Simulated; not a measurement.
Task: Monolayer TiAs4Ge2 (MA2Z4 (octahedral core, outer Z over the far inner Z)-type, P-3m1 in the vacuum cell, 7 atoms) is relaxed with DFT-r²SCAN+D4 with PAW potentials. What in-plane lattice and thickness result?

Result: a = 3.750 Å; 9.81 Å between the outermost nuclei.

Electronic character: metallic. Work function: 4.76 eV. Gap with spin–orbit coupling: none. Bader charges: As -0.92 to -0.33, Ge +0.49, Ti +1.53 e.

The layer was typed in or built on a layer type; whether it exists free-standing was not checked. The cell was relaxed with r²SCAN+D4 under the symmetry of its start; its stability against distortions is not shown here. The run is not spin-polarised. Scalar-relativistic: spin–orbit coupling is off unless named, which matters more the heavier the elements.

Potentials: the later of the program's two PAW sets.
